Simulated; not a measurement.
Ti₃Cl₂N₂:
```xyz
7
Lattice="3.1876 0.0000 0.0000 -1.5938 2.7606 0.0000 0.0000 0.0000 42.0000" Properties=species:S:1:pos:R:3 pbc="T T F"
Cl     0.0000     0.0000    17.1085
Ti     0.0000     1.8404    18.8387
N      1.5938     0.9202    19.7549
Ti     0.0000     0.0000    21.0000
N      0.0000     1.8404    22.2451
Ti     1.5938     0.9202    23.1613
Cl     0.0000     0.0000    24.8915
```
The layer is periodic in x and y and isolated along z.

Relaxed with PBE.

Task: All from DFT-PBE with PAW potentials, unless another level is named. Give the dynamical stability at Γ.

Result: no clearly imaginary mode.

Task: What about the highest zone-centre frequency?

Result: 517 cm⁻¹.

Space group P-3m1 (M3X2T2 MXene-type). The layer was typed in or built on a layer type; whether it exists free-standing was not checked. The cell was relaxed with PBE under the symmetry of its start. No spin polarisation was allowed. Without spin polarisation and U, an open-shell compound can come out a false metal. As this level gives no gap, phonon frequencies hold no LO–TO term and depend on the k-mesh and smearing (Fermi–Dirac, 0.1 eV here).

Potentials: the later of the program's two PAW sets.
